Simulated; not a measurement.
Crystals of one structure type (zinc blende), relaxed and computed with PBEsol in a plane-wave PAW code.

| crystal | a (Å) | gap (eV) | ΔH_f (eV/atom) | ε∞ | electron conductivity mass (mₑ) | K_Hill (GPa) |
|---|---|---|---|---|---|---|
| BN | 3.605 | 4.29 | -1.34 | 4.63 | 0.38 | 385 |
| BP | 4.520 | 1.11 | -0.44 | 9.30 | 0.31 | 170 |
| BAs | 4.768 | 1.08 | -0.04 | 9.87 | 0.29 | 140 |
| GaP | 5.439 | 1.45 | -0.41 | 10.6 | 0.31 | 85.0 |
| InP | 5.879 | 0.56 | -0.21 | 11.6 | 0.045 | 66.9 |

All cells were relaxed under the symmetry of their starts (and spin orders); stability against distortions was not tested throughout. Spin–orbit coupling is left out wherever it is not named.

Potentials: the earlier of the program's two PAW sets. The files were generated under PBE; for other functionals the program regenerates the frozen cores, and for LDA and PBEsol the local potential too.

Formation energies count from the lowest solids of the elements computed at the same level, not from gases.
